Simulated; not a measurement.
Relaxed-ion elastic tensor of B2Ir in space group P6_3/mmc (No. 194; Ir on 2c, B on 4f) in GPa (Voigt order), DFT-r²SCAN with PAW potentials; density 12.46 g/cm³, 9.50 Å³ per atom.

|  | 1 | 2 | 3 | 4 | 5 | 6 |
|---|---|---|---|---|---|---|
| 1 | 342 | 201 | 253 | 0.0 | 0.0 | 0.0 |
| 2 | 201 | 342 | 253 | 0.0 | 0.0 | 0.0 |
| 3 | 253 | 253 | 756 | 0.0 | 0.0 | 0.0 |
| 4 | 0.0 | 0.0 | 0.0 | 134 | 0.0 | 0.0 |
| 5 | 0.0 | 0.0 | 0.0 | 0.0 | 134 | 0.0 |
| 6 | 0.0 | 0.0 | 0.0 | 0.0 | 0.0 | 70.5 |

Problem. Is the crystal mechanically stable?

Solution. Yes: the smallest eigenvalue of C is 70.5 GPa.

Problem. Work out the Voigt, Reuss and Hill averages.

Solution. K_V = 317, K_R = 271, K_H = 294; G_V = 117, G_R = 100, G_H = 108 GPa.

Problem. Give Young's modulus, Poisson's ratio, Pugh's ratio and the universal anisotropy index.

Solution. E = 9KG/(3K + G) = 290 GPa; ν = 0.34; K/G = 2.71 (ductile by the Pugh limit of 1.75); A_U = 5G_V/G_R + K_V/K_R − 6 = 1.01.

Problem. Estimate the sound speeds and the Debye temperature.

Solution. v_l = √((K + 4G/3)/ρ) = 5930 m/s, v_t = √(G/ρ) = 2950 m/s, mean 3310 m/s; Θ = (h/k)(3n/4πV)^(1/3) v_m = 465 K.

Problem. Solve the Christoffel equation for the three sound speeds along x, y, z.

Solution. Eigenvalues of C_ijkl n_j n_l equal ρv². In km/s, slowest first: x 2.38, 3.28, 5.24; y 2.38, 3.28, 5.24; z 3.28, 3.28, 7.79.

Problem. How much does each axis shrink under pressure?

Solution. Linear compressibilities β_i = Σ_j S_ij (j = 1 to 3): x 1.8, y 1.8, z 0.13 per TPa.

The start of the workflow was typed in or built on a structure type; neither database checked (COD, Materials Project) lists it. Whether it is the stable phase at ambient conditions was not checked. Symmetry was held in the r²SCAN relaxation; whether a distortion lowers the energy is not shown. No spin polarisation was allowed. As this level gives no gap, shear constants depend on the k-mesh and smearing (Fermi–Dirac, 0.1 eV here). On the denser mesh and wider smearing of the elastic run this cell carries a stress of 0.6 GPa. Scalar-relativistic: spin–orbit coupling is off unless named, which matters more the heavier the elements.

Potentials: the earlier of the program's two PAW sets. The files were generated under PBE; for other functionals the program regenerates the frozen cores, and for LDA and PBEsol the local potential too.
